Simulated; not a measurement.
AlN (wurtzite, P6_3mc) at seven volumes, the unnamed program at the HSE06 level (PAW), shape and atoms relaxed at each. One row is withheld.

```tsv
V (Å³/atom)	P (GPa)	gap on the k-mesh (eV)
9.436	?	?
9.747	14.74	6.19
10.058	6.83	5.90
10.369	-0.01	5.62
10.680	-5.95	5.35
10.991	-11.09	5.09
11.302	-15.54	4.84
```

Fit the shown pressures and predict the withheld one.

P = (3/2)B₀(x^(7/2) − x^(5/2))[1 + (3/4)(B′ − 4)(x − 1)] with x = (V₀/V)^(2/3). Least squares on the six rows gives V₀ = 10.368 Å³/atom, B₀ = 212 GPa, B′ = 3.79. At V = 9.436, x = 1.0648 and P = 23.87 GPa. The run itself gave 23.85 GPa.

Do the same for the gap.

A parabola in y = ln(V/V₀) gives E_g = 5.62 + (-9.2)y + (1)y² eV; at y = -0.0942 that is 6.49 eV. The run gave 6.48 eV.

The HSE06 relaxation kept the symmetry of its start.

Potentials: the earlier of the program's two PAW sets. The files were generated under PBE; for other functionals the program regenerates the frozen cores, and for LDA and PBEsol the local potential too.
